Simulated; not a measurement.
Sn3Te2Se in space group P-3m1 (No. 164; Sn on 1b, Sn on 2d, Te on 2d, Se on 1a), PBE (plane waves, PAW), all energies at zero smearing, with the estimated change up to a 700 eV cutoff added, with one set of potentials and settings (totals compare only within such a set). Cell of 6 atoms (3 Sn, 2 Te, 1 Se): -37503.621 eV.

```tsv
element	reference phase	E (eV/atom)
Sn	Fd-3m, 2 atoms in the cell	-6024.2128
Te	P3_221, 3 atoms in the cell	-6979.9590
Se	P3_121, 3 atoms in the cell	-5469.0798
```

Formation energy per atom, worked out: (-37503.621 − 3×(-6024.2128) − 2×(-6979.9590) − 1×(-5469.0798))/6 = -0.331 eV/atom (-32 kJ per mol of atoms), at 0 K, without zero-point energy or fitted corrections.

The workflow started from a Materials Project entry (that database holds measured and hypothetical structures alike); the Crystallography Open Database copy checked does not list it. Its standing as an ambient phase is unchecked. The PBE relaxation kept the symmetry of its start; of distortions, only those at the zone centre were tested, and some modes there are weakly imaginary. The references are the lowest solids computed at this level, not always the standard phases. Spin–orbit coupling is left out wherever it is not named.

Potentials: the later of the program's two PAW sets.
